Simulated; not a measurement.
LaWN3:
```cif
data_La6N18W6
_chemical_formula_sum 'La6 W6 N18'
_space_group_name_H-M_alt 'R3c :H'
_space_group_IT_number 161
_space_group_name_Hall 'R 3 -2"c'
_cell_length_a 5.70292
_cell_length_b 5.70292
_cell_length_c 13.94617
_cell_angle_alpha 90.000
_cell_angle_beta 90.000
_cell_angle_gamma 120.000
loop_
_atom_site_label
_atom_site_type_symbol
_atom_site_symmetry_multiplicity
_atom_site_Wyckoff_symbol
_atom_site_fract_x
_atom_site_fract_y
_atom_site_fract_z
_atom_site_occupancy
La1 La 6 a 0.00000 0.00000 0.03525 1
W1 W 6 a 0.00000 0.00000 0.28427 1
N1 N 18 b 0.00119 0.55231 0.05406 1
```
(The calculation used a cell of 10 atoms; values per cell refer to that cell.)

Relaxed with PBE.

Q: Which orbitals make up the states near the band edges in DFT-PBE with PAW potentials?

A: Top 1 eV of the valence band: N 2p 83 %, La 5d 6 %. Bottom 1 eV of the conduction band: W 5d 50 %, N 2p 27 %, La 5d 10 %, La 4f 8 %. Projections are on Löwdin-orthogonalised atomic valence shells; empty p or d shells of many metals are not among them.

Q: Tabulate the density of states.

A: States/eV per cell of 10 atoms, in 0.25 eV bins, energy from the valence-band maximum.

```csv
E (eV),total,N 2p,La 4f,W 5d
-7.85,0.00,0.00,0.00,0.00
-7.60,0.00,0.00,0.00,0.00
-7.35,0.00,0.00,0.00,0.00
-7.10,0.00,0.00,0.00,0.00
-6.85,0.00,0.00,0.00,0.00
-6.60,0.00,0.00,0.00,0.00
-6.35,0.00,0.00,0.00,0.00
-6.10,0.14,0.10,0.00,0.01
-5.85,2.05,1.29,0.02,0.35
-5.60,6.74,3.85,0.03,1.87
-5.35,5.52,2.98,0.02,1.80
-5.10,6.26,3.34,0.03,2.11
-4.85,5.78,3.11,0.03,1.91
-4.60,5.11,2.77,0.02,1.62
-4.35,7.96,4.27,0.04,2.56
-4.10,8.32,4.46,0.04,2.65
-3.85,10.25,5.67,0.07,3.02
-3.60,7.47,4.35,0.07,1.97
-3.35,8.02,4.96,0.08,1.71
-3.10,5.23,3.45,0.07,0.85
-2.85,3.61,2.44,0.07,0.56
-2.60,4.13,2.82,0.09,0.54
-2.35,4.25,2.97,0.09,0.49
-2.10,5.16,3.58,0.11,0.78
-1.85,5.36,3.86,0.15,0.67
-1.60,4.85,3.68,0.16,0.39
-1.35,6.64,5.27,0.19,0.41
-1.10,9.83,7.94,0.30,0.52
-0.85,7.48,6.15,0.22,0.34
-0.60,5.89,4.94,0.15,0.19
-0.35,6.51,5.51,0.20,0.15
-0.10,1.43,1.23,0.05,0.02
0.15,0.00,0.00,0.00,0.00
0.40,0.00,0.00,0.00,0.00
0.65,0.00,0.00,0.00,0.00
0.90,0.00,0.00,0.00,0.00
1.15,0.24,0.08,0.02,0.12
1.40,2.91,0.85,0.18,1.51
1.65,4.29,1.17,0.32,2.22
1.90,4.73,1.29,0.41,2.31
2.15,4.55,1.13,0.52,2.20
2.40,5.01,1.08,0.72,2.32
2.65,4.74,0.98,0.90,2.09
2.90,6.27,1.22,1.66,2.50
3.15,14.21,2.09,5.84,4.18
3.40,13.62,0.51,11.27,0.75
3.65,39.96,0.99,36.27,1.18
```

The workflow started from a Materials Project entry (that database holds measured and hypothetical structures alike); the Crystallography Open Database copy checked does not list it. Its standing as an ambient phase is unchecked. Symmetry was held in the PBE relaxation; whether a distortion lowers the energy is not shown. No spin polarisation was allowed. Spin–orbit coupling is left out wherever it is not named.

Potentials: the later of the program's two PAW sets.
